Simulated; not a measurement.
Total density of states per atom from PBEsol in a plane-wave PAW code, in 0.25 eV bins, energy from the valence-band maximum:

```
E (eV)  states/eV/atom
------  --------------
-7.89             0.00
-7.64             0.00
-7.39             0.00
-7.14             0.00
-6.89             0.00
-6.64             0.00
-6.39             0.00
-6.14             0.00
-5.89             0.00
-5.64             0.00
-5.39             0.00
-5.14             0.00
-4.89             0.00
-4.64             0.00
-4.39             0.04
-4.14             0.57
-3.89             0.63
-3.64             0.77
-3.39             0.79
-3.14             0.72
-2.89             0.98
-2.64             1.43
-2.39             1.58
-2.14             0.68
-1.89             0.48
-1.64             0.69
-1.39             0.42
-1.14             0.91
-0.89             1.43
-0.64             1.19
-0.39             0.75
-0.14             0.34
0.11              0.00
0.36              0.00
0.61              0.00
0.86              0.00
1.11              0.00
1.36              0.00
1.61              0.00
1.86              0.00
2.11              0.00
2.36              0.14
2.61              0.32
2.86              0.38
3.11              0.45
3.36              0.58
3.61              0.89
3.86              1.24
4.11              0.63
4.36              0.18
4.61              0.15
4.86              0.25
5.11              0.37
5.36              0.31
5.61              0.27
5.86              0.28
6.11              0.31
6.36              0.38
6.61              0.45
6.86              0.43
```

Task: Pick the material that matches.
(A) Ti, diamond
(B) TiTe2, P4_2/mnm (Ti on 2a, Te on 4f)
(C) FeBiO3, R-3 (Bi on 6c, Fe on 3a, Fe on 3b, O on 18f)
(D) BaTiO3, Amm2 (Ba on 2a, Ti on 2b, O on 4e, O on 2a)

Result: D, BaTiO3, Amm2 (Ba on 2a, Ti on 2b, O on 4e, O on 2a). Top 1 eV of the valence band: O 2p 93 %. Bottom 1 eV of the conduction band: Ti 3d 84 %, O 2p 12 %. Projections are on Löwdin-orthogonalised atomic valence shells; empty p or d shells of many metals are not among them.

This is a known low-temperature phase of the composition, computed here at zero pressure and temperature. Symmetry was held in the PBEsol relaxation; whether a distortion lowers the energy is not shown. No spin polarisation was allowed. Spin–orbit coupling is left out wherever it is not named.

Potentials: the earlier of the program's two PAW sets. The files were generated under PBE; for other functionals the program regenerates the frozen cores, and for LDA and PBEsol the local potential too.
